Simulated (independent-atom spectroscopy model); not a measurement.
Simulated ion backscattering from a thin film (Rutherford cross sections with L'Ecuyer screening, mean atomic weights, no energy loss or resonances); ideal resolution, and atoms about as light as the ion give no peak. Conditions: 2 MeV ⁴He ions, scattering angle 120°.

Task: Which composition gives this spectrum?

```csv
energy (keV),relative intensity
1052,11.7
1469,20.3
1872,100.0
```

In this model the signal per atom, relative to the largest, is 0.0147 for the peak at 1052, 0.0678 for the peak at 1469, 1.00 for the peak at 1872.

A. KTaF₆
B. K₃TaF₈
C. K₂TaF₁₆
D. K₂Ta₃F₆

Result: B. Assignments: 1052 F, 1469 K, 1872 Ta. Intensity over signal per atom gives F 11.7/0.0147 ≈ 800, K 20.3/0.0678 ≈ 300, Ta 100.0/1.00 ≈ 100, in the ratio 8 : 3 : 1.
